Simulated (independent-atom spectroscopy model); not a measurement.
Calculated for a thin film: kinematic factor at the mean atomic weight, Rutherford cross section in the laboratory frame with L'Ecuyer screening, area = atoms × cross section. Energy loss, isotope splitting and nuclear resonances are left out, resolution is ideal, and atoms about as light as the ion give no peak. Conditions: 1.5 MeV ⁴He ions, scattering angle 150°.

Q: Which composition gives this spectrum?

```tsv
energy (keV)	relative intensity
1333	100.0
1372	98.3
1388	20.9
```

In this model the signal per atom, relative to the largest, is 0.477 for the peak at 1333, 0.782 for the peak at 1372, 1.00 for the peak at 1388.

A. Er₁₂IrI₁₀
B. Er₁₂IrI₂₀
C. Er₁₂Ir₃I₈
D. Er₆IrI₁₀

A: D. Assignments: 1333 I, 1372 Er, 1388 Ir. Intensity over signal per atom gives I 100.0/0.477 ≈ 210, Er 98.3/0.782 ≈ 130, Ir 20.9/1.00 ≈ 21, in the ratio 10 : 6 : 1.
